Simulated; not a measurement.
Polymorphs of CdTe, each relaxed with PBEsol (plane waves, PAW):

A: rock salt (Fm-3m), a = b = c = 5.997 Å, α = β = γ = 90.00°

B: P6_222, a = 4.5230 Å, b = 4.5230 Å, c = 10.2632 Å, α = 90.00°, β = 90.00°, γ = 120.00°

C: CsCl type (Pm-3m), a = 3.702 Å, b = 3.702 Å, c = 3.702 Å, α = 90.00°, β = 90.00°, γ = 90.00°

D: zinc blende (F-43m), a = b = c = 6.4890 Å, α = β = γ = 90.00°

Question: Put the candidates in order of energy per atom at 0 K, lowest first, for PBEsol.

Answer: D (+0 meV/atom), B (+81 meV/atom), A (+119 meV/atom), C (+467 meV/atom)

Question: Give each one's gap.

Answer: A no gap; B 0.10 eV; C no gap; D 0.65 eV.

Typed or built starts, not in the databases checked: B; C. Not the usual ambient phase: A; B; C. Unstable at this level: C. All cells were relaxed under the symmetry of their starts (and spin orders); stability against distortions was not tested throughout. Scalar-relativistic: spin–orbit coupling is off unless named, which matters more the heavier the elements.

Energies hold the estimated change up to a 700 eV cutoff; steps of a few meV lie near the error of the meshes.

Potentials: the later of the program's two PAW sets.
